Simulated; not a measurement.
Ti$_{3}$O$_{5}$:
```
CELL_PARAMETERS angstrom
      1.87826    -4.91027     0.00000
      1.87826     4.91027     0.00000
      0.00000     0.00000    10.00834
ATOMIC_POSITIONS crystal
  Ti 0.69968 0.30032 0.75000
  Ti 0.30032 0.69968 0.25000
  Ti 0.37065 0.62935 0.55791
  Ti 0.62935 0.37065 0.44209
  Ti 0.62935 0.37065 0.05791
  Ti 0.37065 0.62935 0.94209
  O  0.72786 0.27214 0.25000
  O  0.27214 0.72786 0.75000
  O  0.44744 0.55256 0.37738
  O  0.55256 0.44744 0.62262
  O  0.55256 0.44744 0.87738
  O  0.44744 0.55256 0.12262
  O  0.81730 0.18270 0.93258
  O  0.18270 0.81730 0.06742
  O  0.18270 0.81730 0.43258
  O  0.81730 0.18270 0.56742
```
The run started spin-polarised and ended ferromagnetic, with 4.0 μB per cell.

Relaxed with r²SCAN. Special points in fractions of this cell's reciprocal vectors: Γ (0.000, 0.000, 0.000); Y (-0.500, 0.500, 0.000); C0 (-0.287, 0.713, 0.000); Σ0 (0.287, 0.287, 0.000); Z (0.000, 0.000, 0.500); A0 (0.287, 0.287, 0.500); E0 (-0.287, 0.713, 0.500); T (-0.500, 0.500, 0.500); S (0.000, 0.500, 0.000); R (0.000, 0.500, 0.500).

List the band energies nearest the Fermi level at these points for DFT-r²SCAN with PAW potentials.

In eV from the Fermi level; about four levels below and three above (degenerate sets whole), none deeper than 8.9 eV; points with the same levels are listed once.

| k | below | above |
|---|---|---|
| Γ ↑ | -0.68 -0.67 -0.66 -0.39 | 0.04 0.23 0.27 |
| Y ↑ | -0.44 -0.23 -0.18 -0.06 | 0.39 0.68 0.71 |
| C0 ↑ | -4.47 -0.73 -0.50 -0.13 | 0.14 0.20 0.26 |
| Z ↑ | -0.68 -0.68 -0.52 -0.52 | 0.12 0.12 0.47 0.47 |
| A0 ↑ | -0.54 -0.54 0.00 0.00 | 0.25 0.25 0.44 0.44 |
| T ↑ | -0.48 -0.48 -0.08 -0.08 | 0.49 0.49 0.68 0.68 |
| S ↑ | -0.77 -0.39 -0.23 -0.01 | 0.25 0.30 0.47 |
| R ↑ | -0.55 -0.55 -0.07 -0.07 | 0.24 0.24 0.51 0.51 |
| Γ ↓ | -4.64 -4.51 -4.47 -4.01 | 0.43 0.57 0.59 |
| Y ↓ | -4.73 -4.68 -4.63 -4.13 | 0.27 0.37 0.43 |
| C0 ↓ | -4.72 -4.70 -4.70 -4.47 | 0.20 0.63 0.64 |
| Z ↓ | -4.62 -4.62 -4.51 -4.51 | 0.46 0.46 0.77 0.77 |
| A0 ↓ | -4.76 -4.76 -4.63 -4.63 | 0.45 0.45 0.83 0.83 |
| T ↓ | -4.82 -4.82 -4.46 -4.46 | 0.33 0.33 0.59 0.59 |
| S ↓ | -4.75 -4.71 -4.40 -4.24 | 0.31 0.43 0.87 |
| R ↓ | -4.61 -4.61 -4.31 -4.31 | 0.50 0.50 0.76 0.76 |

Space group Cmcm. The first step of the workflow began from a Materials Project structure, measured or hypothetical; the Crystallography Open Database files this formula in space group No. 63, but the cells were not matched. Whether it is the stable phase at ambient conditions was not checked. The r²SCAN relaxation kept the symmetry of its start; its stability against distortions is not shown here. The final state is ferromagnetic, chosen from 3 collinear starts compared on coarse meshes (ties went to the first, and starts can fall back to one state), not a proven ground state. Other orbital occupations within this spin state were not tried. No Hubbard U is applied. The compound may be a true metal, but semilocal functionals without U, or a wrong spin order, can also close a gap.

Potentials: the later of the program's two PAW sets.
